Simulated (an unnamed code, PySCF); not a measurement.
Problem. Find candidates with highest occupied level -8.3 to -5.6 eV (PBE/def2-TZVPD, PySCF); atomisation energy 81 to 120 kcal/mol (CCSD(T)/CBS(def2-TZVPP,def2-QZVPP) + [CCSDT(Q) - CCSD(T)]/def2-SVP, the unnamed code).

Solution. Several could match; the one computed here: 

| substance | highest occupied level | atomisation energy | conditions |
|---|---|---|---|
| Br2Hg (SMILES [Br][Hg][Br]) | -7.19 eV | 95.0 kcal/mol | gas phase, geometry B3LYP-D3(BJ)/def2-SVP; electronic, to ground-state atoms. No spin-orbit coupling |

Stability and synthesis are not judged here.
